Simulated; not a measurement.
Input for the program (plane-wave DFT, PAW):

```yaml
crystal:
  lattice:
    - [4.1552515039, 0.0, 0.0]
    - [0.0, 4.1552515039, 0.0]
    - [0.0, 0.0, 4.1552515039]
  atoms:
    - { symbol: Zr, position: [0.0, 0.0, 0.0] }
    - { symbol: Os, position: [0.5, 0.5, 0.0] }
    - { symbol: Os, position: [0.5, 0.0, 0.5] }
    - { symbol: Os, position: [0.0, 0.5, 0.5] }
basis:
  ecutwfc: 420
kpoints:
  mp_grid: { grid: [10, 10, 10] }
hamiltonian:
  xc: pbe
scf:
  occupations: { method: gaussian, width: 0.1 }
output:
  forces: true
  stress: true
  eigenvalues: true
```

It can be run as
```bash
dft run input.yaml --threads 1 --pin off --backend cpu --events-out ev --progress --plain --runs-dir out  # memory cap (--max-ram) not shown
```

Computed with DFT PBE, scalar-relativistic, plane waves, PAW.

Part of what the program printed, abridged:

```
Pseudopotentials: kind: paw
Pseudopotential: Zr, paw, valence charge 12, recommended cutoff 420 eV (normal)
Pseudopotential: Os, paw, valence charge 16, recommended cutoff 420 eV (normal)
Functional definition: PBE
Crystal: 4 atoms, lattice volume = 71.745 Å³
Basis set: ecut = 420 eV, 1365 PW (Γ), exchange–correlation on 60×60×60 points (8 copies of the dense FFT grid, shifted against one another)
Bands: 36, of which v1, the nominal top of the filled ones, is band 30 counted from 1 (29 counted from 0)
Symmetry: 48 space group operations
Space group: Pm-3m (ITA 221), of the structure as read, at distance tolerance 4.2e-5 Å
k-points: 56 of 1000
Initial density: superposition of atomic densities (neutral atoms: chi_scale 0, normalization atom), corrected by the library's trained network
Initial wavefunctions: pseudopotential atomic-orbital guess
Functional: x = pbe(κ = 0.804, μ = 0.21951497), c = pbe(β = 0.06672455)
SCF iter   1: F=—  HF=-38336.796676 eV  |F-HF|=—  |Δ(HF+E_count)|=         —  Δρ=6.94e-3  dr2=2.87e-2  ethr=1.77e-3  ⟨swp⟩=4.0  Hψ=6228  notcnv=0
SCF iter   2: F=—  HF=-38336.794747 eV  |F-HF|=—  |Δ(HF+E_count)|=   1.93e-3  Δρ=3.33e-3  dr2=6.65e-3  ethr=4.78e-5  ⟨swp⟩=1.8  Hψ=2661  notcnv=0
SCF iter   3: F=—  HF=-38336.793840 eV  |F-HF|=—  |Δ(HF+E_count)|=   9.07e-4  Δρ=5.12e-4  dr2=1.52e-4  ethr=1.11e-5  ⟨swp⟩=2.0  Hψ=2645  notcnv=0
SCF iter   4: F=—  HF=-38336.793816 eV  |F-HF|=—  |Δ(HF+E_count)|=   2.36e-5  Δρ=9.61e-5  dr2=7.94e-6  ethr=2.53e-7  ⟨swp⟩=2.0  Hψ=2708  notcnv=0
SCF iter   5: F=—  HF=-38336.793782 eV  |F-HF|=—  |Δ(HF+E_count)|=   3.44e-5  Δρ=2.59e-5  dr2=3.32e-7  ethr=1.32e-8  ⟨swp⟩=2.1  Hψ=2674  notcnv=0
SCF iter   6: F=-38336.793782 eV  HF=-38336.793782 eV  |F-HF|=5.09e-10  |Δ(HF+E_count)|=   7.55e-9  Δρ=5.30e-6  dr2=1.67e-8  ethr=1.67e-10  ⟨swp⟩=5.7  Hψ=7668  notcnv=0
SCF 1 converged in 6 iterations: F = -38336.793782 eV  dr2 = 1.67e-8
SCF converged after 6 iterations
Free energy (F): -38336.793782 eV
Harris-Foulkes:  -38336.793782 eV  (|F-HF|=5.09e-10)
Internal energy: -38336.762525 eV  (E = F + TS)
E sigma→0 (E₀):  -38336.778154 eV
Entropy (-TS):   -0.031256 eV (-7.814 meV/atom)
Fermi energy:    18.669851 eV
--- Per-component energies (eV) ---
  E_band       = -527.151175
  E_kinetic    = 2006.001248
  E_local      = -3684.707473  (includes V_loc(G=0)·N_el)
  E_nonlocal   = 70.397057
  E_hartree    = 1410.859935
  E_xc         = -955.639996
  E_vxc        = -1034.652219  (∫ρ·V_xc dr)
  E_paw        = -29987.000963  (= ΣΔE_a)
  E_vpaw       = -705.911192  (= ΣTr[D̂ρ^β])
  E_aug_tail   = -0.000215  (compensation charges beyond the density's cutoff)
  E_ewald      = -7196.672118
  E_smearing   = -0.031256  (= −TS)
--- Forces (eV/Å), atoms counted from 1 ---
  atom   1  Zr     0.00000000     0.00000000     0.00000000
  atom   2  Os     0.00000000     0.00000000     0.00000000
  atom   3  Os     0.00000000     0.00000000     0.00000000
  atom   4  Os     0.00000000     0.00000000     0.00000000
--- Stress (GPa, compression-positive) ---
      -25.950683       0.000000       0.000000
        0.000000     -25.950683       0.000000
        0.000000       0.000000     -25.950683
  P = ⅓ Tr σ = -25.9507 GPa (-259.507 kbar)
--- Band table (eV; the first three rows and the last of 56) ---
  k-point 0: bands = ["-66.9773", "-66.9460", "-66.9460", "-29.5510", "-26.5395", "-26.5395", "-26.5395", "-26.2686", "-26.2686", "-26.2686", "-26.2122", "-26.2122", "-26.2122", "-7.5878", "-7.5878", "-7.5878", "10.6719", "13.7730", "13.7730", "13.8500", "14.3992", "14.3992", "14.3992", "17.4351", "17.4351", "17.4351", "19.3968", "19.3968", "20.6680", "21.1336", "21.1336", "21.1336", "21.4370", "21.4370", "21.4370", "22.9101"]
  k-point 1: bands = ["-66.9766", "-66.9467", "-66.9460", "-29.5516", "-26.5358", "-26.5358", "-26.5327", "-26.2698", "-26.2698", "-26.2690", "-26.2188", "-26.2148", "-26.2148", "-7.5947", "-7.5889", "-7.5889", "10.7973", "13.8326", "13.8780", "13.9309", "14.4509", "14.4812", "14.4812", "17.3426", "17.4935", "17.4935", "19.2821", "19.4127", "20.2548", "20.2548", "20.5346", "20.8327", "21.1340", "21.9945", "21.9945", "22.8223"]
  k-point 2: bands = ["-66.9746", "-66.9486", "-66.9460", "-29.5530", "-26.5254", "-26.5254", "-26.5132", "-26.2739", "-26.2739", "-26.2699", "-26.2376", "-26.2212", "-26.2212", "-7.6128", "-7.5920", "-7.5920", "11.1636", "13.9631", "14.1762", "14.1814", "14.6018", "14.7250", "14.7250", "17.0872", "17.6527", "17.6527", "18.9547", "19.2236", "19.2236", "19.4394", "19.6511", "20.1455", "21.1351", "21.9103", "21.9103", "22.5941"]
  k-point 55: bands = ["-66.9563", "-66.9563", "-66.9563", "-29.5467", "-26.6946", "-26.4287", "-26.4287", "-26.4287", "-26.3088", "-26.3088", "-26.1627", "-26.1627", "-26.1627", "-7.6158", "-7.6158", "-7.6158", "13.3597", "13.3597", "13.3597", "14.3180", "16.7753", "16.7753", "16.7753", "17.2978", "17.2978", "17.2978", "17.9185", "17.9185", "18.7127", "19.6476", "19.6476", "19.6476", "20.6850", "20.6850", "20.6850", "22.4116"]
```

The run converged.

Spin–orbit coupling is left out, which can shift energies with elements as heavy as these.

Run time: the PBE single point behind this (4 atoms in its input) took 6.4 s (wall time) on one thread (processor not recorded). The program was a development build.
